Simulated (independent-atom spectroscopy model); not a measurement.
# X-ray reflectivity of TaN / Ga₂O₃ / V / Si

Model calculation of the specular X-ray reflectivity by Parratt recursion with Névot-Croce roughness and Henke factors; no beam divergence or background; θ is the grazing angle of incidence, not 2θ. Photon energy 8047.8 eV; layers from the top.

```
layer  density (g/cm³)  thickness (nm)  roughness of its top (nm)
  TaN            13.76            45.6                       0.92
Ga₂O₃              5.8             6.2                        0.9
    V             5.81            28.1                       0.89
   Si             2.33       substrate                       0.73
```

| θ (°) | log₁₀ R |
| --- | --- |
| 0.06 | -0.01 |
| 0.07 | -0.01 |
| 0.08 | -0.01 |
| 0.09 | -0.01 |
| 0.1 | -0.02 |
| 0.11 | -0.02 |
| 0.12 | -0.02 |
| 0.13 | -0.02 |
| 0.14 | -0.02 |
| 0.15 | -0.02 |
| 0.16 | -0.03 |
| 0.17 | -0.03 |
| 0.18 | -0.03 |
| 0.19 | -0.03 |
| 0.2 | -0.03 |
| 0.21 | -0.03 |
| 0.22 | -0.04 |
| 0.23 | -0.04 |
| 0.24 | -0.04 |
| 0.25 | -0.04 |
| 0.26 | -0.05 |
| 0.27 | -0.05 |
| 0.28 | -0.05 |
| 0.29 | -0.05 |
| 0.3 | -0.06 |
| 0.31 | -0.06 |
| 0.32 | -0.06 |
| 0.33 | -0.07 |
| 0.34 | -0.07 |
| 0.35 | -0.08 |
| 0.36 | -0.08 |
| 0.37 | -0.09 |
| 0.38 | -0.10 |
| 0.39 | -0.10 |
| 0.4 | -0.11 |
| 0.41 | -0.12 |
| 0.42 | -0.14 |
| 0.43 | -0.15 |
| 0.44 | -0.18 |
| 0.45 | -0.21 |
| 0.46 | -0.26 |
| 0.47 | -0.35 |
| 0.48 | -0.47 |
| 0.49 | -0.57 |
| 0.5 | -0.70 |
| 0.51 | -0.84 |
| 0.52 | -0.85 |
| 0.53 | -0.90 |
| 0.54 | -1.05 |
| 0.55 | -1.19 |
| 0.56 | -1.24 |
| 0.57 | -1.21 |
| 0.58 | -1.20 |
| 0.59 | -1.28 |
| 0.6 | -1.49 |
| 0.61 | -1.69 |
| 0.62 | -1.60 |
| 0.63 | -1.47 |
| 0.64 | -1.48 |
| 0.65 | -1.61 |

The reflectivity stays below one half from 0.47° on. Away from its ends the grid shows 2 minima deeper than 0.02 in log₁₀ R, and log₁₀ R is -1.6 at 0.65°.
